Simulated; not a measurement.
### Question
Monolayer Ta$_{2}$NO$_{2}$ (M2XT2 MXene (hcp sites)-type, P-3m1 in the vacuum cell, 5 atoms) is relaxed with plane-wave PAW r²SCAN+D4. What in-plane lattice and thickness result?

### Answer
a = 2.966 Å; 5.07 Å between the outermost nuclei.

Electronic character: metallic. Work function: 6.27 eV. Gap with spin–orbit coupling: none. Bader charges: O -1.17, Ta +2.065 (both alike), N -1.78 e.

The layer was typed in or built on a layer type; whether it exists free-standing was not checked. The r²SCAN+D4 relaxation kept the symmetry of its start; its stability against distortions is not shown here. The workflow began spin-polarised and lost its moments. Spin–orbit coupling is left out wherever it is not named.

Potentials: the later of the program's two PAW sets.
